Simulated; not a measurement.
A run. Input:

Input:
```yaml
crystal:
  lattice:
    - [1.8847780944, 1.0881771401, 6.1864552443]
    - [-1.8847780944, 1.0881771401, 6.1864552443]
    - [0.0, -2.1763542803, 6.1864552443]
  atoms:
    - { symbol: C, position: [0.0089078054, 0.0089078054, 0.0089078054] }
    - { symbol: Si, position: [0.1111397168, 0.1111397168, 0.1111397168] }
    - { symbol: Ge, position: [0.4932403023, 0.4932403023, 0.4932403023] }
    - { symbol: Sn, position: [0.6367121754, 0.6367121754, 0.6367121754] }
kpoints:
  mp_grid: { grid: [13, 13, 13] }
  band_path:
    path:
      - [[0.0, 0.0, 0.0], [0.5, 0.5, 0.5], [0.8127068977, 0.1872931023, 0.5]]  # Γ-T-H_2
      - [[0.5, -0.1872931023, 0.1872931023], [0.5, 0.0, 0.0], [0.0, 0.0, 0.0], [0.3436465512, -0.3436465512, 0.0]]  # H_0-L-Γ-S_0
      - [[0.6563534488, 0.0, 0.3436465512], [0.5, 0.0, 0.5], [0.0, 0.0, 0.0]]  # S_2-F-Γ
    npoints: 16
basis: { xc_grid: 2 }
hamiltonian:
  xc: pbe
  pseudopotentials: { paw: { folder: ./paw }, kind: paw }
scf:
  n_extra_bands: 8
  convergence: { dr2_threshold: 0.0000000001 }
  occupations: { method: gaussian, width: 0.05 }
checkpoint: { write: metal.run }
output:
  forces: true
  stress: true
  eigenvalues: true
  cutoff_correction: 700 eV
  dos:
    e_range: [-15.0, 12.0]
    de: 0.05
    nscf_kmesh: { grid: [19, 19, 19] }
    projected: { site_lists: { cell: [C, Ge, Si, Sn] } }
```

Output (shortened):

```
basis.fft_grid_basis auto: the FFT boxes are laid along the combinations [[1, 0, -1], [0, 1, -1], [0, 0, 1]] of the cell's own vectors, 3.770, 3.770 and 6.558 …
Pseudopotential: C, paw, valence charge 4
Pseudopotential: Si, paw, valence charge 4
Pseudopotential: Ge, paw, valence charge 14
Pseudopotential: Sn, paw, valence charge 14
Functional definition: PBE
Crystal: 4 atoms, lattice volume = 76.129 Å³
Basis set: ecut = 420 eV, 1479 PW (Γ), FFT grids on a1−a3, a2−a3, a3, exchange–correlation on 54×54×90 points (8 copies of the dense FFT grid, shifted against one another)
Bands: 26, of which v1, the nominal top of the filled ones, is band 18 counted from 1 (17 counted from 0)
Symmetry: 6 space group operations
Space group: R3m (ITA 160), of the structure as read, at distance tolerance 4.2e-5 Å
k-points: 231 of 2197 (time reversal used)
SCF iter   1: F=—  HF=-11205.659209 eV  |F-HF|=—  |Δ(HF+E_count)|=         —  Δρ=6.21e-2  dr2=4.74e0  ethr=3.10e-3  ⟨swp⟩=6.9  Hψ=31740  notcnv=0  defer=16
preconditioner: auto → Resta (q_TF=auto, 2.408 Å⁻¹)
SCF iter   2: F=—  HF=-11204.698056 eV  |F-HF|=—  |Δ(HF+E_count)|=   9.61e-1  Δρ=3.11e-2  dr2=1.14e0  ethr=3.10e-3  ⟨swp⟩=2.3  Hψ=10116  notcnv=0  defer=517
preconditioner: auto → Kerker (q_TF=auto, 2.408 Å⁻¹)
SCF iter   3: F=—  HF=-11204.421018 eV  |F-HF|=—  |Δ(HF+E_count)|=   2.77e-1  Δρ=4.81e-3  dr2=2.16e-2  ethr=3.10e-3  ⟨swp⟩=2.1  Hψ=8255  notcnv=0  defer=517
SCF iter   4: F=—  HF=-11204.425976 eV  |F-HF|=—  |Δ(HF+E_count)|=   4.96e-3  Δρ=1.72e-3  dr2=3.23e-3  ethr=6.00e-5  ⟨swp⟩=2.1  Hψ=12710  notcnv=0  defer=511
SCF iter   5: F=—  HF=-11204.425638 eV  |F-HF|=—  |Δ(HF+E_count)|=   3.38e-4  Δρ=9.20e-4  dr2=1.14e-3  ethr=8.98e-6  ⟨swp⟩=2.0  Hψ=9586  notcnv=0  defer=511
SCF iter   6: F=—  HF=-11204.426040 eV  |F-HF|=—  |Δ(HF+E_count)|=   4.02e-4  Δρ=2.96e-4  dr2=8.44e-5  ethr=3.15e-6  ⟨swp⟩=2.0  Hψ=9652  notcnv=0  defer=511
SCF iter   7: F=—  HF=-11204.426086 eV  |F-HF|=—  |Δ(HF+E_count)|=   4.64e-5  Δρ=7.18e-5  dr2=6.32e-6  ethr=2.34e-7  ⟨swp⟩=2.0  Hψ=8331  notcnv=0  defer=511
SCF iter   8: F=—  HF=-11204.426089 eV  |F-HF|=—  |Δ(HF+E_count)|=   3.39e-6  Δρ=2.12e-5  dr2=1.01e-6  ethr=1.75e-8  ⟨swp⟩=2.1  Hψ=9033  notcnv=0  defer=511
SCF iter  13: F=-11204.426090 eV  HF=-11204.426090 eV  |F-HF|=0.00e0  |Δ(HF+E_count)|=  1.64e-10  Δρ=2.20e-7  dr2=5.21e-11  ethr=1.00e-12  ⟨swp⟩=12.2  Hψ=28564  notcnv=0
SCF 1 converged in 13 iterations: F = -11204.426090 eV  dr2 = 5.21e-11
NSCF: frozen V_eff on 115 k-points
NSCF: frozen V_eff on 670 k-points
SCF converged after 13 iterations
Free energy (F): -11204.426090 eV
Harris-Foulkes:  -11204.426090 eV  (|F-HF|=0.00e0)
Internal energy: -11204.425740 eV  (E = F + TS)
E sigma→0 (E₀):  -11204.425915 eV
Entropy (-TS):   -0.000350 eV (-0.087 meV/atom)
Estimated correction to a cutoff of 700 eV: -0.003150 eV
Fermi energy:    9.255932 eV
--- Per-component energies (eV) ---
  E_band       = -225.280365
  E_kinetic    = 385.638180
  E_local      = -3554.160898  (includes V_loc(G=0)·N_el)
  E_nonlocal   = 409.075141
  E_hartree    = 1705.185262
  E_xc         = -300.015915
  E_vxc        = -249.955358  (∫ρ·V_xc dr)
  E_paw        = -6995.420272  (= ΣΔE_a)
  E_vpaw       = -626.248240  (= ΣTr[D̂ρ^β])
  E_aug_tail   = 0.000376  (compensation charges beyond the density's cutoff)
  E_ewald      = -2854.727615
  E_smearing   = -0.000350  (= −TS)
  E_closure    = 0.000000  (closes the sum)
  Σ components = -11204.426090   (vs F -11204.426090, Δ=0.00e0)
  [band-id]    e_kinetic+e_local+e_nonlocal+2·e_hartree+e_vxc+e_vpaw+e_augmentation_tail = -225.280273   (vs E_band -225.280365, Δ=9.15e-5)
--- Forces (eV/Å), atoms counted from 1 ---
  atom   1  C      0.00000000     0.00000000     0.00419189
  atom   2  Si     0.00000000     0.00000000    -0.00160869
  atom   3  Ge     0.00000000     0.00000000     0.00045406
  atom   4  Sn     0.00000000     0.00000000    -0.00304054
  max |Σ_I F_I| component: 3.28e-6 eV/Å
--- Stress (GPa, compression-positive) ---
       -0.003597       0.000000       0.000000
        0.000000      -0.003597       0.000000
        0.000000       0.000000      -0.011836
  P = ⅓ Tr σ = -0.0063 GPa (-0.063 kbar)
--- Band table (eV; the first three rows and the last of 231) ---
  k-point 0: bands = ["-15.0821", "-15.0620", "-15.0620", "-15.0279", "-15.0279", "-12.8347", "-12.7980", "-12.7980", "-12.7500", "-12.7500", "-4.5102", "-1.5787", "1.2582", "6.9894", "6.9894", "7.9881", "8.6784", "9.3650", "9.3650", "11.5851", "12.6777", …
  k-point 1: bands = ["-15.0816", "-15.0624", "-15.0619", "-15.0280", "-15.0273", "-12.8330", "-12.7990", "-12.7954", "-12.7511", "-12.7494", "-4.4418", "-1.5200", "1.3070", "6.4135", "6.8976", "8.0225", "8.4473", "9.1646", "9.2476", "12.0352", "12.5382", …
  k-point 2: bands = ["-15.0805", "-15.0635", "-15.0617", "-15.0283", "-15.0256", "-12.8299", "-12.8006", "-12.7889", "-12.7541", "-12.7470", "-4.2393", "-1.3477", "1.4347", "5.4641", "6.6635", "7.2067", "7.8020", "8.7178", "9.8982", "11.8364", "12.4536", …
  k-point 230: bands = ["-15.0814", "-15.0624", "-15.0620", "-15.0280", "-15.0273", "-12.8327", "-12.7990", "-12.7954", "-12.7510", "-12.7493", "-4.1582", "-2.4866", "3.5228", "4.9785", "6.6978", "6.9564", "8.4592", "8.9322", "10.0463", "11.8672", "12.6638", …
```

Cost: around 2.1 core-minutes (rough) on shared cores.

The start of the workflow was typed in or built on a structure type; neither database checked (COD, Materials Project) lists it. Its standing as an ambient phase is unchecked. Symmetry was held in the PBE relaxation; its stability against distortions is not shown here. The volume moved by 26 % from the start of the relaxation. Its formation energy is positive at this level, so the cell may be metastable or incomplete. Scalar-relativistic: spin–orbit coupling is off unless named, which matters more the heavier the elements.

Potentials: the earlier of the program's two PAW sets.

The program is a plane-wave DFT code.
